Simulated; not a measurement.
Data:

NbP:
Space group Pm-3m (No. 221); a = b = c = 3.079 Å, α = β = γ = 90.00°

```tsv
atom	site	symmetry	x	y	z
Nb	1a	m-3m	0.0000	0.0000	0.0000
P	1b	m-3m	0.5000	0.5000	0.5000
```

This is the PBEsol-relaxed structure.

Q: All from PBEsol (plane waves, PAW), unless another level is named. Predict the electronic character.

A: metallic (no gap).

Q: Next, the density of states at the Fermi level?

A: 0.53 states/eV per atom (mean over ±0.08 eV).

Q: Give the formation energy from the elements (no fitted shifts).

A: -0.77 eV/atom.

Q: Give the gap with spin–orbit coupling.

A: none (metallic).

The cell is a constructed one: a structure type filled with these elements; neither database checked (COD, Materials Project) lists it. COD files the formula under space group No. 141, so this cell is another polymorph or a model. Whether it is the stable phase at ambient conditions was not checked. The PBEsol relaxation kept the symmetry of its start; of distortions, only those at the zone centre were tested. No spin polarisation was allowed. The references are the lowest solids computed at this level, not always the standard phases. Scalar-relativistic: spin–orbit coupling is off unless named, which matters more the heavier the elements.

Potentials: the earlier of the program's two PAW sets. The files were generated under PBE; for other functionals the program regenerates the frozen cores, and for LDA and PBEsol the local potential too.
